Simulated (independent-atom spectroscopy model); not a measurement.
## X-ray reflectivity of Ti / GaAs

Simulated: specular X-ray reflectivity by Parratt recursion with Névot-Croce roughness and Henke factors; no beam divergence or background; θ is the grazing angle of incidence, not 2θ. Photon energy 8047.8 eV; layers from the top.

| layer | density (g/cm³) | thickness (nm) | roughness of its top (nm) |
| --- | --- | --- | --- |
| Ti | 4.52 | 3.48 | 0.17 |
| GaAs | 5.32 | substrate | 0.93 |

| θ (°) | log₁₀ R |
| --- | --- |
| 0.1 | -0.02 |
| 0.15 | -0.03 |
| 0.2 | -0.05 |
| 0.25 | -0.07 |
| 0.3 | -0.16 |
| 0.35 | -1.00 |
| 0.4 | -1.44 |
| 0.45 | -1.76 |
| 0.5 | -2.01 |
| 0.55 | -2.22 |
| 0.6 | -2.39 |
| 0.65 | -2.54 |
| 0.7 | -2.67 |
| 0.75 | -2.79 |
| 0.8 | -2.89 |
| 0.85 | -2.99 |
| 0.9 | -3.09 |
| 0.95 | -3.18 |
| 1 | -3.27 |
| 1.05 | -3.36 |
| 1.1 | -3.44 |
| 1.15 | -3.52 |
| 1.2 | -3.61 |
| 1.25 | -3.69 |
| 1.3 | -3.77 |
| 1.35 | -3.84 |
| 1.4 | -3.91 |
| 1.45 | -3.98 |
| 1.5 | -4.05 |
| 1.55 | -4.12 |
| 1.6 | -4.18 |
| 1.65 | -4.24 |
| 1.7 | -4.30 |
| 1.75 | -4.35 |
| 1.8 | -4.40 |
| 1.85 | -4.46 |
| 1.9 | -4.51 |
| 1.95 | -4.56 |
| 2 | -4.61 |
| 2.05 | -4.65 |

The reflectivity stays below one half from 0.35° on. Away from its ends the grid shows no minima deeper than 0.02 in log₁₀ R, and log₁₀ R is -4.7 at 2.05°.
